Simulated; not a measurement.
Here is the system:

Br:
```
Br
1.0
    3.59914    -2.01013     0.00000
    3.59914     2.01013     0.00000
    0.00000     0.00000     8.53235
Br
4
Direct
  0.65438   0.34562   0.37989
  0.84562   0.15438   0.87989
  0.15438   0.84562   0.12011
  0.34562   0.65438   0.62011
```

This is the PBEsol-relaxed structure. Tensor components refer to the Cartesian frame of this cell.

Question: All from plane-wave PAW PBEsol, unless another level is named. Give the smallest direct gap on the standard path.

Answer: 1.27 eV.

Question: And the band gap?

Answer: 1.19 eV (indirect).

Question: And the valence-band maximum?

Answer: at Γ.

Question: Predict the conduction-band minimum.

Answer: on the Δ0–Γ line, 82 % of the way from Δ0 (k = -0.062, 0.057, 0.000) (2 equivalent valleys).

Space group Cmce (molecular I2 type). The PBEsol relaxation kept the symmetry of its start. The substance is a gas or liquid at ambient conditions; this is its low-temperature solid. A crystal of weakly bound units computed without a dispersion correction: the cell and the soft elastic constants depend strongly on that. Scalar-relativistic: spin–orbit coupling is off unless named, which matters more the heavier the elements.

Potentials: the earlier of the program's two PAW sets. The files were generated under PBE; for other functionals the program regenerates the frozen cores, and for LDA and PBEsol the local potential too.
